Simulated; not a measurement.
ZrSiO₄:
```
ZrSiO4
1.0
   -3.31165     3.31165     2.99448
    3.31165    -3.31165     2.99448
    3.31165     3.31165    -2.99448
Zr Si O
2 2 8
Direct
  0.00000   0.00000   0.00000
  0.75000   0.25000   0.50000
  0.50000   0.50000   0.00000
  0.25000   0.75000   0.50000
  0.13684   0.32088   0.81596
  0.07088   0.75492   0.68404
  0.50492   0.32088   0.18404
  0.07088   0.38684   0.31596
  0.61316   0.92912   0.68404
  0.67912   0.86316   0.18404
  0.24508   0.92912   0.31596
  0.67912   0.49508   0.81596
```

Relaxed with r²SCAN. Special points in fractions of this cell's reciprocal vectors: Γ (0.000, 0.000, 0.000); X (0.000, 0.000, 0.500); M (-0.500, 0.500, 0.500); Z (0.454, 0.454, -0.454); Z0 (-0.454, 0.546, 0.454); P (0.250, 0.250, 0.250); N (0.000, 0.500, 0.000).

Task: List the band energies nearest the valence-band maximum at these points for r²SCAN (plane waves, PAW).

Result: In eV from the valence-band maximum; about four levels below and three above (degenerate sets whole), none deeper than 8.9 eV; points with the same levels are listed once.

```tsv
k	below	above
Γ	-0.58 -0.56 -0.56 0.00	5.46 5.82 5.93 5.93
X	-0.94 -0.94 -0.61 -0.61	5.30 5.30 6.28 6.28
M	-1.12 -1.12 -0.78 -0.78	5.96 5.96 6.35 6.35
Z	-1.05 -1.05 -0.74 -0.74	5.87 6.04 6.34 6.34
P	-1.10 -1.10 -0.49 -0.49	5.27 5.27 6.49 6.49
N	-0.95 -0.84 -0.26 -0.17	5.42 5.64 6.33
```

Space group I4_1/amd. The cell was relaxed with r²SCAN under the symmetry of its start. No spin polarisation was allowed. Scalar-relativistic: spin–orbit coupling is off unless named, which matters more the heavier the elements.

Potentials: the earlier of the program's two PAW sets.
